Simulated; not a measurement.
Below is a relaxed structure of ScCu. It was relaxed at this level from a cell as deposited in COD.

All numbers below come from DFT PBE, scalar-relativistic, plane waves, PAW. Cutoff 420 eV, Γ-centred mesh, Gaussian smearing, no spin polarisation.

```xyz
2
Lattice="3.2584 0.0000 0.0000 0.0000 3.2584 0.0000 0.0000 0.0000 3.2584" Properties=species:S:1:pos:R:3 pbc="T T T"
Sc    1.6292    1.6292    1.6292
Cu    0.0000    0.0000    0.0000
```

Energies over the elements count from the elements' standard structures at the same level, with no fitted energy shifts.

Q: Find its symmetry and describe it.

A: Pm-3m (No. 221), the caesium chloride type. Conventional cell: a = 3.258 Å. Sc has 8 Cu at 2.82 Å and 6 Sc at 3.26 Å; Cu is surrounded by 8 Sc at 2.82 Å and 6 Cu at 3.26 Å.

Q: What is its formation energy per atom?

A: −0.28 eV/atom. Whether it is stable depends on the other phases of the system, which aren't compared here.

Q: Is it a metal?

A: Yes, bands cross the Fermi level on the 18×18×18 mesh.

The last run used an 18×18×18 mesh for its 2-atom cell and Gaussian smearing of 0.10 eV. Symmetry constrained the relaxation, so the result can be a saddle point.

Wall-clock times with 2 atoms in the input, where recorded: PBE single point (2 runs), 0.77 to 2.9 s each; PBE cell relaxation, 29 s. They ran on one thread of AMD EPYC 7R43 (Zen 3). Each time covers all that its run computed. The hosts were shared with other jobs. The program was a development build.
